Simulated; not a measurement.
AlN in space group P6_3/mmc (No. 194; Al on 2d, N on 2c) at seven volumes, DFT-PBEsol with PAW potentials, shape and atoms relaxed at each. One row is withheld.

```
V (Å³/atom)  P (GPa)  gap on the k-mesh (eV)
-----------  -------  ----------------------
8.893              ?                       ?
9.187          14.86                    3.78
9.480           6.87                    3.55
9.773           0.00                    3.32
10.066         -5.88                    3.09
10.359        -10.87                    2.86
10.652        -15.05                    2.62
```

Fit the shown pressures and predict the withheld one.

P = (3/2)B₀(x^(7/2) − x^(5/2))[1 + (3/4)(B′ − 4)(x − 1)] with x = (V₀/V)^(2/3). Least squares on the six rows gives V₀ = 9.772 Å³/atom, B₀ = 211 GPa, B′ = 4.33. At V = 8.893, x = 1.0649 and P = 24.40 GPa. The run itself gave 24.16 GPa.

Do the same for the gap.

A parabola in y = ln(V/V₀) gives E_g = 3.32 + (-7.7)y + (-5)y² eV; at y = -0.0943 that is 4.00 eV. The run gave 4.02 eV.

The workflow started from a Materials Project entry (that database holds measured and hypothetical structures alike); the Crystallography Open Database copy checked does not list it. It is not the phase usual at ambient conditions (wurtzite, space group No. 186). The PBEsol relaxation kept the symmetry of its start; its stability against distortions is not shown here.

Potentials: the later of the program's two PAW sets.
